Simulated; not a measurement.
Clean, relaxed (001) surface of Ta2C, space group P-3m1 (No. 164) (top face towards +c; atoms held fixed, by place in the list: 1, 2, 3):

```yaml
crystal:
  lattice:
    - [3.12161, 0.00000, 0.00000]
    - [-1.56081, 2.70339, 0.00000]
    - [0.00000, 0.00000, 24.47107]
  atoms:
    - { symbol: Ta, position: [0.66667, 0.33333, 0.34735] }
    - { symbol: C, position: [0.00000, 0.00000, 0.39862] }
    - { symbol: Ta, position: [0.33333, 0.66667, 0.44990] }
    - { symbol: Ta, position: [0.66667, 0.33333, 0.55200] }
    - { symbol: C, position: [0.00000, 0.00000, 0.60284] }
    - { symbol: Ta, position: [0.33333, 0.66667, 0.65240] }
```

Level of theory: DFT PBE, scalar-relativistic, plane waves, PAW. Plane waves to 420 eV, a k mesh through Γ of 9×9×1 on the computed 6-atom cell and Gaussian smearing (0.10 eV); no spin polarisation. The cell repeats along c with a dipole correction in the vacuum.

The adsorption energy is E(slab + adsorbate) − E(slab) − E(free adsorbate, spin-polarised where open-shell). With the adsorbate the cell is lengthened along c to keep the vacuum.

(1) CH is put at the hollow (Ta-Ta-Ta) at (0.67, 0.33) site, one adsorbate per 8.4 Å². What structure does it relax to?

Each end is the local minimum or symmetric point that its start leads to. The slab is only 7.5 Å thick, so the energies aren't converged with thickness.

The adsorbed runs have no spin polarisation, so weakly bound open-shell ends lie too high.

Results:

(1) E_ads = -6.75 eV. Contacts: C–Ta 2.13 Å. Bonds within the adsorbate: C–H 1.10 Å.

```
CELL_PARAMETERS angstrom
3.12161 0.00000 0.00000
-1.56081 2.70339 0.00000
0.00000 0.00000 27.57107
ATOMIC_POSITIONS crystal
Ta 0.66667 0.33333 0.30829
C 0.00000 0.00000 0.35380
Ta 0.33333 0.66667 0.39931
Ta 0.66667 0.33333 0.48858
C 0.00000 0.00000 0.53254
Ta 0.33333 0.66667 0.58278
C 0.66667 0.33333 0.62432
H 0.66667 0.33333 0.66409
```

Wall time of the runs, where recorded: PBE cell relaxation (3 atoms), 67 s; PBE relaxation (5 runs, 2 to 8 atoms), 23 s to 4.7 min each. They ran on one thread of Intel Xeon 6975P-C (Granite Rapids) or Intel Xeon Platinum 8488C (Sapphire Rapids), where recorded. Each time covers all that its run computed. Some hosts were shared, and the program was a development build.
